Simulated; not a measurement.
CaSi₂ (space group I4_1/amd)

```
CELL_PARAMETERS angstrom
     -2.10942     2.10942     6.73401
      2.10942    -2.10942     6.73401
      2.10942     2.10942    -6.73401
ATOMIC_POSITIONS crystal
  Ca 0.75000 0.25000 0.50000
  Ca 0.00000 0.00000 0.00000
  Si 0.33496 0.83496 0.50000
  Si 0.58496 0.58496 0.00000
  Si 0.41504 0.41504 0.00000
  Si 0.16504 0.66504 0.50000
```

The slice is a (001) plane (indices of the conventional cell) through the point (0.000, 0.000, 0.000) (fractional), spanned by u = [101] and v = [011] in vectors of this cell: u (4.22 Å) and v (4.22 Å, at 90° to u). It covers one period; positions are fractions (u, v).

These are PBEsol (plane waves to 420 eV, PAW, scalar-relativistic) values and carry that method's errors. k mesh 16×16×16. Inside the PAW spheres the values are not all-electron values, and peaks at nuclei hang on which shells count as valence. CaSi2 was relaxed with its symmetry unable to fall. This structure of CaSi2 comes from the Materials Project and wasn't matched to a measured cell, so whether it has been observed is unchecked.

Three fields on this plane, each scaled to ten steps between its own extremes (0 low, 9 high; the total valence density on a logarithmic scale, the potential cut 8 eV below its top; x marks points blanked near nuclei; v = 0 in the bottom row):

Map A
```
|xxxxx04789998740xxxx|
|xxxxx05789998750xxxx|
|xxxx0367999997630xxx|
|xxx025788999887520xx|
|00035678888888765300|
|34567777766677777654|
|67778876544456788777|
|88898875321235788988|
|99999864200024689999|
|99999864100014689999|
|99999864200024689999|
|88898875321235788988|
|67778876544456788777|
|34567777766677777654|
|00035678888888765300|
|xxx025788999887520xx|
|xxxx0367999997630xxx|
|xxxxx05789998750xxxx|
|xxxxx04789998740xxxx|
|xxxxx03689998630xxxx|
```

Map B
```
|xxxxx62000000026xxxx|
|xxxxx41000100014xxxx|
|xxxx6311122211136xxx|
|xxx642223333322246xx|
|66432233445443322346|
|22112345566655432112|
|00012356777776532100|
|00013457889887543100|
|00023467899987643200|
|00123567999997653210|
|00023467899987643200|
|00013457889887543100|
|00012356777776532100|
|22112345566655432112|
|66432233445443322346|
|xxx642223333322246xx|
|xxxx6311122211136xxx|
|xxxxx41000100014xxxx|
|xxxxx62000000026xxxx|
|xxxxx62000000026xxxx|
```

Map C
```
|xxxxx20001110002xxxx|
|xxxxx00011111000xxxx|
|xxxx2001222221002xxx|
|xxx200023444320002xx|
|22000024556554200002|
|00000246677766420000|
|00012467888887642100|
|00123568899988653210|
|01124578999998754211|
|11124678999998764211|
|01124578999998754211|
|00123568899988653210|
|00012467888887642100|
|00000246677766420000|
|22000024556554200002|
|xxx200023444320002xx|
|xxxx2001222221002xxx|
|xxxxx00011111000xxxx|
|xxxxx20001110002xxxx|
|xxxxx20000100002xxxx|
```

### Question
Assign the maps to these fields: electron localisation function (ELF); valence electron density; electrostatic potential energy of an electron, from the cell's mean.

### Answer
A is the electrostatic potential energy of an electron, from the cell's mean; B is the valence electron density; C is the electron localisation function (ELF).
